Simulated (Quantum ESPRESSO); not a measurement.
```yaml
crystal:
  lattice:
    - [3.89400, 0.00000, 0.00000]
    - [0.00000, 3.89400, 0.00000]
    - [0.00000, 0.00000, 6.81800]
  atoms:
    - { symbol: Ca, position: [0.50000, 0.00000, 0.19593] }
    - { symbol: Ca, position: [0.00000, 0.50000, 0.80407] }
    - { symbol: Cl, position: [0.50000, 0.00000, 0.64315] }
    - { symbol: Cl, position: [0.00000, 0.50000, 0.35685] }
    - { symbol: F, position: [0.00000, 0.00000, 0.00000] }
    - { symbol: F, position: [0.50000, 0.50000, 0.00000] }
```
The cell was made here from an entry of the Crystallography Open Database (unchecked): atoms relaxed with PBE in the measured cell (PBE without dispersion, pw.x of a modified build of Quantum ESPRESSO, symmetry kept).  Stability against distortions was not tested.

A lattice sum over point charges, one formal value an element (Ca +2, Cl -1, F -1), with no Sternheimer factor, costs far less than a self-consistent run. Taken along the main axis of each site's self-consistent tensor, it gives:

```
site             V along that axis, point charges (a.u.)
---------------  ---------------------------------------
Ca (atoms 1, 2)                                   -0.001
Cl (atoms 3, 4)                                   -0.005
F (atoms 5, 6)                                     0.004
```

Problem. How do the values of the PAW reconstruction of the field gradient on a scalar-relativistic PBE ground state (Quantum ESPRESSO, JTH datasets) compare?

Solution. 
```json
[
 {"site": "Ca", "Vzz, PAW (a.u.)": "0.056", "PAW over point charges": "–"},
 {"site": "Cl", "Vzz, PAW (a.u.)": "-0.194", "PAW over point charges": "38"},
 {"site": "F", "Vzz, PAW (a.u.)": "0.069", "PAW over point charges": "16"}
]
```
  Cores are frozen. Against all-electron runs on small test molecules, this scheme's |Vzz| missed by −3 to −9 % on Cl, −6 to +4 % (−29 % in KF) on F. Ca had no test against all-electron runs.
